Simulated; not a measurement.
ZnO (wurtzite, P6_3mc) under volume change, DFT-PBE with PAW potentials, shape and atoms relaxed at each volume.

| V (Å³/atom) | E − E(relaxed) (meV/atom) | P (GPa) | gap on the k-mesh (eV) |
|---|---|---|---|
| 11.221 | 47.8 | 15.02 | 0.87 |
| 11.591 | … | … | … |
| 11.961 | 4.7 | 4.21 | 0.78 |
| 12.331 | 0.0 | 0.00 | 0.74 |
| 12.701 | 4.3 | -3.58 | 0.70 |
| 13.071 | … | … | … |
| 13.441 | 34.5 | -9.20 | 0.61 |

Problem. What belongs in the gaps?

Solution. 
- 13.071, E − E(relaxed) (meV/atom): 16.1
- 13.071, P (GPa): -6.62
- 13.071, gap on the k-mesh (eV): 0.65
- 11.591, E − E(relaxed) (meV/atom): 20.0
- 11.591, P (GPa): 9.17
- 11.591, gap on the k-mesh (eV): 0.83

Problem. What does a third-order Birch–Murnaghan fit give for V₀, B₀ and B′?

Solution. V₀ = 12.33 Å³/atom, B₀ = 129 GPa, B′ = 4.4.

Problem. How does the gap respond to pressure near equilibrium?

Solution. dE_g/d ln V ≈ -1.5 eV, so dE_g/dP = −(dE_g/d ln V)/B₀ ≈ 11 meV/GPa (for the gap sampled on this mesh).

The cell was relaxed with PBE under the symmetry of its start.

Potentials: the earlier of the program's two PAW sets.
